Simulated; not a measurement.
**Two states of TiTe**

```
Ti Te
1.0
     3.00411    3.00411    0.00000
    -3.00411    3.00411    0.00000
     0.00000    0.00000    6.00821
Ti Te
2 2
Direct
  0.00000 0.00000 0.00000
  0.50000 0.50000 0.50000
  0.00000 0.00000 0.50000
  0.50000 0.50000 0.00000
```

Level: r2SCAN; 500 eV; 6×6×4 Γ-centred mesh; fermi-dirac occupations (width 0.1 eV); the program, fixed geometry.

State A: Ti1 up, Ti2 down (collinear spin). State B: Ti1 up, Ti2 up (collinear spin).

Task: Which state is lower, and how do they differ?

Result: State A is lower by 11.6 meV an atom at zero smearing; in free energy at this smearing B lies +10.6 meV an atom from A.

```csv
state,free energy (meV/atom),largest moment in a small sphere (μB),net moment (μB/cell),gap on mesh (eV),pressure (GPa),largest force (eV/Å)
A,0.0,1.62,0.00,metal,-4.0,0.00
B,10.6,1.70,3.94,metal,-3.4,0.00
```

Origin: a known structure type with other elements, at an estimated volume, so it need not be a known compound.

Timing: of two timed runs behind this (inputs of 4 atoms), the shorter took 4.7 min of wall time and the longer 4.9 min, on one thread (processor not recorded). The program was a development build.
